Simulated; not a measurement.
input.yaml:

```yaml
crystal:
  lattice:
    - [4.8236277228, 0.0, 0.0]
    - [0.0, 4.8236277228, 0.0]
    - [0.0, 0.0, 9.2990089493]
  atoms:
    - { symbol: Cm, position: [0.0, 0.0, 0.0], spin: 7.74 }
    - { symbol: Sn, position: [0.0, 0.5, 0.250004256] }
    - { symbol: Sn, position: [0.5, 0.5, 0.0] }
    - { symbol: Sn, position: [0.5, 0.0, 0.250004256] }
    - { symbol: Cm, position: [0.0, 0.0, 0.5], spin: -7.74 }
    - { symbol: Sn, position: [0.0, 0.5, 0.749995744] }
    - { symbol: Sn, position: [0.5, 0.5, 0.5] }
    - { symbol: Sn, position: [0.5, 0.0, 0.749995744] }
basis:
  ecutwfc: 420
  ecutrho_ratio: 4
kpoints:
  mp_grid: { grid: [6, 6, 3] }
  band_path:
    path:
      - [[0.0, 0.0, 0.0], [0.0, 0.5, 0.0], [0.5, 0.5, 0.0], [0.0, 0.0, 0.0], [0.0, 0.0, 1.0], [0.0, 0.5, 1.0], [0.5, 0.5, 1.0], [0.0, 0.0, 1.0]]
      - [[0.0, 0.5, 0.0], [0.0, 0.5, 1.0]]
      - [[0.5, 0.5, 0.0], [0.5, 0.5, 1.0]]
    npoints: 14
hamiltonian:
  xc: pbe
  hubbard: { sites: [{ species: Cm, l: f, u_eff: 4.0 }] }
scf:
  occupations: { method: gaussian, width: 0.05 }
  lower_state_search: "off"
  n_extra_bands: 51
output:
  forces: true
  stress: true
  eigenvalues: true
  populations: true
  hubbard: { sites: [{ species: Cm, l: f }] }
  dos: { projected: true, de: 0.02, nscf_kmesh: { grid: [9, 9, 5] } }
  bader: true
magnetization:
  spin_polarized: true
checkpoint:
  read: start.run
```

The folder start.run holds the converged state of an earlier run on the same cell; the run starts from that state's density and uses only the symmetry operations that the state has.

The cell came from substitution into a structure type; no database entry of this phase was matched, which doesn't show that none exists.

**Question.** Predict the main results.

**Answer.** Pressure 0.0 GPa, gap on the mesh zero (metallic), site spin moments Cm 7.04, -7.04 μB (PBE+U, scalar-relativistic).

What the program printed, in part:

```
Sn: projections on atomic orbitals take those of the free atom [Kr] 4d10 5s2 5p2, of charge +0.00 (hamiltonian.pseudopotentials.projection_atoms); the dataset's partial waves leave at most 5.0e-6 of an orbital's norm unspanned inside its sphere
scf.n_extra_bands = 51 over 60 filled bands (N_el = 120.0): the run solves 111 bands
Pseudopotentials: kind: paw
Pseudopotential: Cm, paw, valence charge 18, recommended cutoff 420 eV (normal), Cm.paw
Pseudopotential: Sn, paw, valence charge 14, recommended cutoff 420 eV (normal), Sn.paw
Crystal: 8 atoms, lattice volume = 216.364 Å³
Basis set: ecut = 420 eV, 4187 PW (Γ), exchange–correlation on 72×72×128 points (8 copies of the dense FFT grid, shifted against one another)
Bands: 111, of which v1, the nominal top of the filled ones, is band 60 counted from 1 (59 counted from 0)
Symmetry: 16 space group operations
Space group: P4/mmm (ITA 123), of the structure as read, at distance tolerance 6.0e-5 Å
k-points: 20 of 108
Initial density: read from a saved state, or passed on in memory by an earlier SCF of this step, an earlier step, the calling program or the single point that the run made first
Stability of the state it starts from, as read at its close in the collinear treatment: not read, because at the end of the SCF the Hubbard occupations were still held fixed (held_rows); its run was given moments
Starting moments: Σ|m| = 15.48 μB on 2 of 8 sites; this step starts from the density that it was given
Initial wavefunctions: pseudopotential atomic-orbital guess
Functional: x = pbe(κ = 0.804, μ = 0.21951), c = pbe(β = 0.06672)
iter 1 solved again at ethr=2.41e-8 eV; its pass at ethr=3.10e-3 eV (dr2=2.89e-5 eV) is discarded
```

SCF trace (energy estimate counted from the last row):
```tsv
iteration	ΔE (eV)	density residual (eV)
1	-2.0e-06	3.56e-11
2	0.000	1.53e-12
```

```
SCF 1 converged in 2 iterations: F = -68536.402765 eV  dr2 = 1.53e-12
NSCF: frozen V_eff on 129 k-points
the translation (0, 0, 0.5) carries every atom to within crystal.symmetry.tolerance of an atom of its element with the starting moment reversed, but both spin channels are solved: the SCF whose density it solves on was not solved under it
NSCF: frozen V_eff on 45 k-points
the translation (0, 0, 0.5) carries every atom to within crystal.symmetry.tolerance of an atom of its element with the starting moment reversed, but both spin channels are solved: the SCF whose density it solves on was not solved under it
SCF converged after 2 iterations
Magnetization:  0.0000 μB (60.0000 up, 60.0000 down)
Absolute magnetization: 14.8819 μB (∫|ρ↑−ρ↓|, with the PAW one-centre terms)
Per-site moments (μB) at R_I (Å): [(7.03654, 1.38181), (0.00000, 1.38179), (-0.03468, 1.38181), (0.00000, 1.38179), (-7.03652, 1.38179), (0.00000, 1.38179), (0.03467, 1.38179), (0.00000, 1.38179)]
Free energy (F): -68536.402765 eV
E sigma→0 (E₀):  -68536.400113 eV
Entropy (-TS):   -0.005303 eV (-0.663 meV/atom)
Fermi energy:    12.866585 eV
--- Per-component energies (eV) ---
  E_band       = -413.624237
  E_kinetic    = 1832.218990
  E_local      = -8276.048610  (includes V_loc(G=0)·N_el)
  E_nonlocal   = 1366.095904
  E_hartree    = 4368.356790
  E_xc         = -2649.386603
  E_vxc        = -963.308208  (∫ρ·V_xc dr)
  E_hubbard    = 0.431886  (on-site DFT+U / exact-exchange correction)
  E_vhub       = -27.445820  (the Hubbard potential's part of the band-sum identity)
  E_paw        = -52626.485549  (= ΣΔE_a)
  E_vpaw       = -3081.850069  (= ΣTr[D̂ρ^β])
  E_aug_tail   = -0.000001  (compensation charges beyond the density's cutoff)
  E_ewald      = -12551.580269
  E_smearing   = -0.005303  (= −TS)
--- Forces (eV/Å), atoms counted from 1 ---
  atom   1  Cm     0.00000000     0.00000000     0.00000000
  atom   2  Sn     0.00000000     0.00000000    -0.00019272
  atom   3  Sn     0.00000000     0.00000000     0.00000000
  atom   4  Sn     0.00000000     0.00000000    -0.00019272
  atom   5  Cm     0.00000000     0.00000000     0.00000000
  atom   6  Sn     0.00000000     0.00000000     0.00019272
  atom   7  Sn     0.00000000     0.00000000     0.00000000
  atom   8  Sn     0.00000000     0.00000000     0.00019272
--- Stress (GPa, compression-positive) ---
        0.000735       0.000000       0.000000
        0.000000       0.000735       0.000000
        0.000000       0.000000      -0.001419
  P = ⅓ Tr σ = 0.0000 GPa (0.000 kbar)
--- Löwdin populations: 8 sites ---
  site symbol       q [e]    m [muB]
     0     Cm     18.0577     7.3155
     1     Sn     13.9423     0.0000
     2     Sn     13.9512    -0.0743
     3     Sn     13.9423     0.0000
     4     Cm     18.0577    -7.3155
     5     Sn     13.9423     0.0000
     6     Sn     13.9512     0.0743
     7     Sn     13.9423     0.0000
--- Bader charges: 8 sites ---
  site symbol  charge [e]  shift [e]    m [muB]
     0     Cm      1.1399     0.0000     7.1737
     1     Sn     -0.3883     0.0000     0.0000
     2     Sn     -0.3633     0.0000    -0.0212
     3     Sn     -0.3883     0.0000     0.0000
     4     Cm      1.1399     0.0000    -7.1737
     5     Sn     -0.3883     0.0000     0.0000
     6     Sn     -0.3632     0.0000     0.0212
     7     Sn     -0.3883     0.0000     0.0000
  estimated error of the sums over rays = 5.1e-4 e
--- Occupation matrices: 2 shells (run DFT+U table (all-electron-ortho-atomic); ε = 1.10e-4) ---
  Cm0 f_5F up     Tr n = 6.9839  λ = 0.995 0.996 0.996 0.999 0.999 0.999 0.999
  Cm0 f_5F dn     Tr n = 0.0935  λ = 0.007 0.007 0.008 0.008 0.020 0.020 0.022
  Cm4 f_5F up     Tr n = 0.0935  λ = 0.007 0.007 0.008 0.008 0.020 0.020 0.022
  Cm4 f_5F dn     Tr n = 6.9839  λ = 0.995 0.996 0.996 0.999 0.999 0.999 0.999
```

It took of the order of 7 core-minutes on a shared host.

Scalar-relativistic only: spin–orbit splittings of the heavy atoms' levels are missing. The run wasn't fully tested for a lower electronic state. Site moments are of spin, integrated over atomic spheres.
